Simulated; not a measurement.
TaS2:
Space group P-3m1 (No. 164); a = 3.2909 Å, b = 3.2909 Å, c = 5.7221 Å, α = 90.00°, β = 90.00°, γ = 120.00°

```
atom  site  symmetry       x       y       z
----  ----  --------  ------  ------  ------
Ta      1a      -3m.  0.0000  0.0000  0.0000
S       2d       3m.  0.3333  0.6667  0.2686
```

Relaxed at zero pressure with DFT-LDA with PAW potentials.

**Question.** The volume is raised by 6 % and shape and atoms relax at that volume. What pressure results, and how do the axes share the change?

**Answer.** -1.9 GPa; a 0.7 %, b 0.7 %, c 4.4 %; the energy rises by 7 meV/atom.

**Question.** Give the new structure.

**Answer.** 
Space group P-3m1 (No. 164); a = 3.3154 Å, b = 3.3154 Å, c = 5.9763 Å, α = 90.00°, β = 90.00°, γ = 120.00°

```json
[
 {"atom": "Ta", "site": "1a", "symmetry": "-3m.", "x": "0.0000", "y": "0.0000", "z": "0.0000"},
 {"atom": "S", "site": "2d", "symmetry": "3m.", "x": "0.3333", "y": "0.6667", "z": "0.2561"}
]
```

The phase is kept; no other phase was compared at this pressure.

The LDA relaxation kept the symmetry of its start; of distortions, only those at the zone centre were tested. The run is not spin-polarised. The volume moved by -17 % from the start of the relaxation. A crystal of weakly bound layers computed without a dispersion correction: the cell and the soft elastic constants depend strongly on that. Scalar-relativistic: spin–orbit coupling is off unless named, which matters more the heavier the elements.

Potentials: the later of the program's two PAW sets.
